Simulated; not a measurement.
ZrIr3 (I4/mmm), relaxed with PBEsol (plane waves, PAW): a = 3.938 Å, b = 3.938 Å, c = 7.913 Å, α = 90.00°, β = 90.00°, γ = 90.00°.

```
Quantity        Result
--------------  ------
ΔH_f (eV/atom)   -0.56
```

Q: The same phase is relaxed and computed with PBE in the same code. What are the cell and these values now?

A: a = b = 3.984 Å, c = 7.994 Å, α = β = γ = 90.00°.

- ΔH_f (eV/atom) = -0.57

Constructed cells (a structure type filled with these elements, in neither database checked): ZrIr3, I4/mmm (Ir on 2b, Ir on 4d, Zr on 2a). All cells were relaxed under the symmetry of their starts (and spin orders); stability against distortions was not tested throughout. Named crystals with no word on spin ran without spin polarisation. Scalar-relativistic: spin–orbit coupling is off unless named, which matters more the heavier the elements.

Potentials: the earlier of the program's two PAW sets. The files were generated under PBE; for other functionals the program regenerates the frozen cores, and for LDA and PBEsol the local potential too.

The program is a plane-wave DFT code.

Formation energies count from the lowest solids of the elements computed at the same level, not from gases.
